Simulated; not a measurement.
# A plane-wave run on Sr2Cu3S2O2

The input, for the program (plane waves, PAW):

```yaml
crystal:
  lattice:
    - [0.006534, 4.013166, 0.058272]
    - [4.013594, 0.006534, -0.018019]
    - [2.051935, 1.874446, -9.397505]
  atoms:
    - { symbol: Sr, position: [0.588545, 0.530489, 0.82613] }
    - { symbol: Sr, position: [0.406133, 0.432793, 0.186716] }
    - { symbol: Cu, position: [0.978766, 0.962803, 0.988648], spin: 1.0 }
    - { symbol: S, position: [0.190266, 0.196955, 0.656958] }
    - { symbol: S, position: [0.842511, 0.811347, 0.320835] }
    - { symbol: Cu, position: [0.266493, 0.741432, 0.506303], spin: 1.0 }
    - { symbol: Cu, position: [0.709183, 0.243048, 0.49851], spin: 1.0 }
    - { symbol: O, position: [0.957953, 0.485099, 0.009641] }
    - { symbol: O, position: [0.530141, 0.024216, 0.998254] }
kpoints:
  mp_grid: { grid: [5, 5, 2], shift: [0.5, 0.5, 0.0] }
magnetization:
  spin_polarized: true
scf:
  occupations: { method: cold, width: 0.0118 }
  lower_state_search: "off"
  max_iter: 200
hamiltonian:
  pseudopotentials: { kind: paw }
  xc: pbe
basis:
  ecutwfc: 420
  fft_grid_basis: typed
output:
  forces: true
  stress: true
  eigenvalues: true
  bader: true
  populations: true
  elf: true
  write_potential: true
  volumetric_format: npy
  dos:
    e_range: [-12, 8]
    de: 0.05
    projected: { site_lists: { Cu: [Cu], O: [O], S: [S], Sr: [Sr] } }
checkpoint:
  read: saved_state
```

The saved state is an earlier solution for the same cell, perhaps on another mesh. No atom carries over 0.3 μB, and the net moment is 0.28 μB a cell; the state need not be the lowest.

Parts of the output:

```
Pseudopotentials: kind: paw
Pseudopotential: Sr, paw, valence charge 10, recommended cutoff 420 eV (normal), Sr.paw
Pseudopotential: Cu, paw, valence charge 19, recommended cutoff 420 eV (normal), Cu.paw
Pseudopotential: S, paw, valence charge 6, recommended cutoff 420 eV (normal), S.paw
Pseudopotential: O, paw, valence charge 6, recommended cutoff 420 eV (normal), O.paw
Functional definition: PBE
  exchange = pbe_x(kappa = kappa, mu = beta*pi^2/3)
  correlation = pbe_c(beta = beta)
Crystal: 9 atoms, lattice volume = 151.657 Å³
Basis set: ecut = 420 eV, 2969 PW (Γ), exchange–correlation on 54×54×144 points (8 copies of the dense FFT grid, shifted against one another)
Bands: 63, of which v1, the nominal top of the filled ones, is band 51 counted from 1 (50 counted from 0)
Symmetry: 1 space group operations
Space group: P1 (ITA 1), of the structure as read, at distance tolerance 5.3e-5 Å
Magnetic group: BNS 1.1 (UNI 1), of the structure as read, at distance tolerance 5.3e-5 Å
k-points: 26 of 50 (time reversal used)
Initial density: read from a saved state, or passed on in memory by an earlier SCF of this step, an earlier step, the calling program or the single point that the run made first
Starting moments: Σ|m| = 3 μB on 3 of 9 sites; this step starts from the density that it was given
Functional: x = pbe(κ = 0.804, μ = 0.2195), c = pbe(β = 0.0667)
SCF iter   1: F=—  Δρ=6.01e-3  dr2=4.48e-3  dr2_m=3.24e-2  M=0.281 μB ∫|m|=0.312 μB
SCF iter   2: F=—  S|Δr|=    0.00e0  Δρ=4.26e-3  dr2=2.02e-3  dr2_m=1.60e-2  M=0.281 μB ∫|m|=0.307 μB
SCF iter   3: F=—  S|Δr|=    0.00e0  Δρ=2.67e-3  dr2=4.82e-4  dr2_m=7.93e-3  M=0.281 μB ∫|m|=0.302 μB
SCF iter   4: F=—  S|Δr|=    0.00e0  Δρ=1.71e-3  dr2=6.90e-5  dr2_m=3.92e-3  M=0.281 μB ∫|m|=0.299 μB
SCF iter   5: F=—  S|Δr|=    0.00e0  Δρ=1.19e-3  dr2=5.34e-5  dr2_m=1.94e-3  M=0.281 μB ∫|m|=0.297 μB
SCF iter   6: F=—  S|Δr|=    0.00e0  Δρ=8.40e-4  dr2=2.52e-5  dr2_m=9.62e-4  M=0.281 μB ∫|m|=0.296 μB
SCF iter   7: F=—  S|Δr|=    0.00e0  Δρ=5.89e-4  dr2=4.79e-6  dr2_m=4.77e-4  M=0.281 μB ∫|m|=0.295 μB
SCF iter   8: F=—  S|Δr|=    0.00e0  Δρ=4.13e-4  dr2=1.84e-6  dr2_m=2.36e-4  M=0.281 μB ∫|m|=0.294 μB
SCF iter   9: F=—  S|Δr|=    0.00e0  Δρ=3.03e-4  dr2=2.48e-4  dr2_m=1.31e-5  M=0.280 μB ∫|m|=0.293 μB
SCF iter  10: F=—  S|Δr|=    0.00e0  Δρ=2.25e-5  dr2=6.56e-7  dr2_m=2.59e-7  M=0.281 μB ∫|m|=0.293 μB
SCF iter  11: F=—  S|Δr|=    0.00e0  Δρ=1.70e-5  dr2=6.30e-7  dr2_m=8.44e-8  M=0.281 μB ∫|m|=0.293 μB
SCF iter  12: F=—  S|Δr|=    0.00e0  Δρ=9.09e-6  dr2=1.13e-7  dr2_m=3.44e-8  M=0.281 μB ∫|m|=0.293 μB
SCF iter  13: F=-29908.8095 eV  S|Δr|=    0.00e0  Δρ=2.90e-6  dr2=2.65e-8  dr2_m=2.96e-9  M=0.281 μB ∫|m|=0.293 μB
SCF iter  14: F=-29908.8095 eV  S|Δr|=    0.00e0  Δρ=2.21e-6  dr2=1.80e-8  dr2_m=6.48e-10  M=0.281 μB ∫|m|=0.293 μB
SCF iter  15: F=-29908.8095 eV  S|Δr|=    0.00e0  Δρ=8.35e-7  dr2=2.89e-9  dr2_m=2.73e-10  M=0.281 μB ∫|m|=0.293 μB
SCF iter  16: F=-29908.8095 eV  S|Δr|=    0.00e0  Δρ=3.05e-7  dr2=4.55e-10  dr2_m=4.29e-11  M=0.281 μB ∫|m|=0.293 μB
Magnetization: 0.2808 μB (50.6404 up, 50.3596 down)
Absolute magnetization: 0.2927 μB (∫|ρ↑−ρ↓|, with the PAW one-centre terms)
Spin contamination: 0.0005 ħ² per cell (⟨S²⟩ above its minimum at these occupations)
Per-site moments (μB) at R_I (Å): [(-0.0001, 0.9608), (-9.633e-5, 1.0470), (0.1334, 0.7446), (0.0083, 0.9684), (0.0107, 1.0515), (0.0148, 0.9684), (0.0157, 0.9686), (0.0358, 0.7774), (0.0328, 0.7446)]
Free energy (F): -29908.8095 eV
Harris-Foulkes:  -29908.8095 eV  (|F-HF|=4.07e-10)
Internal energy: -29908.8097 eV  (E = F + TS)
E sigma→0 (E₀):  -29908.8096 eV
Entropy (-TS):   0.0002 eV (0.021 meV/atom)
Fermi energy:    9.4453 eV
Step filling:    the computed levels leave a gap of 0.0411 eV = 3.5 smearing widths at the electron count; against every level under it full and every level over it empty, smearing changes F+E_penalty+E_count by +0.099 meV and its σ→0 estimate by +0.035 meV
--- Forces (eV/Å), atoms counted from 1 ---
  atom   1  Sr     0.8486    -0.1599     0.3516
  atom   2  Sr    -0.6049    -0.1406     0.2935
  atom   3  Cu     1.2136     2.0250    -0.4561
  atom   4  S     -0.5639    -0.2255     0.6955
  atom   5  S      0.4947     0.1074    -1.4073
  atom   6  Cu     0.1635    -0.1496     0.1441
  atom   7  Cu     0.0205     0.2135     0.1226
  atom   8  O     -0.5633     0.9151     0.4995
  atom   9  O     -1.0089    -2.5854    -0.2434
--- Stress (GPa, compression-positive) ---
       -2.1245       0.0962       1.4588
        0.0962      -0.8899      -0.8656
        1.4588      -0.8656      -2.4445
  P = ⅓ Tr σ = -1.8196 GPa (-18.196 kbar)
```

Origin: a strained cell with displaced atoms, so it need not be a known compound. Caveats: the k mesh is coarse if the cell is a metal; atoms or cell far from equilibrium.

Timing: the run behind this (9 atoms in its input) took 95 s of wall time on 2 threads (processor not recorded). The program was a development build.
